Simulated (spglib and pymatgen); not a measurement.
```cif
data_Sr4Te4
_chemical_formula_sum 'Sr4 Te4'
_space_group_name_H-M_alt 'Fm-3m'
_space_group_IT_number 225
_space_group_name_Hall '-F 4 2 3'
_cell_length_a 6.71167
_cell_length_b 6.71167
_cell_length_c 6.71167
_cell_angle_alpha 90.000
_cell_angle_beta 90.000
_cell_angle_gamma 90.000
loop_
_atom_site_label
_atom_site_type_symbol
_atom_site_symmetry_multiplicity
_atom_site_Wyckoff_symbol
_atom_site_fract_x
_atom_site_fract_y
_atom_site_fract_z
_atom_site_occupancy
Sr1 Sr 4 a 0.00000 0.00000 0.00000 1
Te1 Te 4 b 0.50000 0.50000 0.50000 1
```

What layers does a cut along (001) meet, and what is the surface unit cell?

Surface mesh 4.746 Å × 4.746 Å, angle 90.0°, area 22.52 Å². The stacking repeats (up to a lateral shift) every 3.356 Å. Layers (atoms within 0.1 Å grouped), per mesh:

```
layer  height (Å)  atoms  gap to next (Å)
-----  ----------  -----  ---------------
1            0.00  Sr Te             3.36
```

Coordinates from mp-1958 of the Materials Project (computed, not measured). Worked out with spglib and pymatgen to 0.01 Å.
